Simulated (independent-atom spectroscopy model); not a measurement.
## X-ray reflectivity of MgF₂ / Be / CeO₂ / GaAs

Simulated: specular X-ray reflectivity by Parratt recursion with Névot-Croce roughness and Henke factors; no beam divergence or background; θ is the grazing angle of incidence, not 2θ. Photon energy 17479.3 eV; layers from the top.

```tsv
layer	density (g/cm³)	thickness (nm)	roughness of its top (nm)
MgF₂	2.96	9.67	0.16
Be	1.67	47.9	0.75
CeO₂	7.08	29.6	0.12
GaAs	5.32	substrate	0.81
```

(θ (°), log₁₀ R): (0.060, 0.00), (0.070, 0.00), (0.080, 0.00), (0.090, -0.01), (0.100, -0.01), (0.110, -0.02), (0.120, -0.02), (0.130, -0.11), (0.140, -0.03), (0.150, -0.08), (0.160, -0.16), (0.170, -0.30), (0.180, -1.25), (0.190, -1.02), (0.200, -0.90), (0.210, -1.75), (0.220, -1.94), (0.230, -1.38), (0.240, -1.69), (0.250, -1.90), (0.260, -1.86), (0.270, -2.14), (0.280, -2.53), (0.290, -1.77), (0.300, -1.96), (0.310, -3.74), (0.320, -2.43), (0.330, -2.06), (0.340, -2.35), (0.350, -3.04), (0.360, -2.23), (0.370, -2.46), (0.380, -3.57), (0.390, -3.00), (0.400, -2.49), (0.410, -2.83), (0.420, -3.13), (0.430, -2.79), (0.440, -3.09), (0.450, -3.81), (0.460, -2.97), (0.470, -2.82), (0.480, -3.57), (0.490, -3.23), (0.500, -2.94), (0.510, -3.26), (0.520, -4.59), (0.530, -3.11), (0.540, -2.97), (0.550, -3.77), (0.560, -3.70), (0.570, -3.21), (0.580, -3.39), (0.590, -4.36), (0.600, -3.45), (0.610, -3.30), (0.620, -3.98), (0.630, -3.94), (0.640, -3.51), (0.650, -3.72)

The reflectivity stays below one half from 0.18° on. Away from its ends the grid shows 15 minima deeper than 0.02 in log₁₀ R, and log₁₀ R is -3.7 at 0.65°. Above the critical angle this step would barely resolve the fastest fringes.
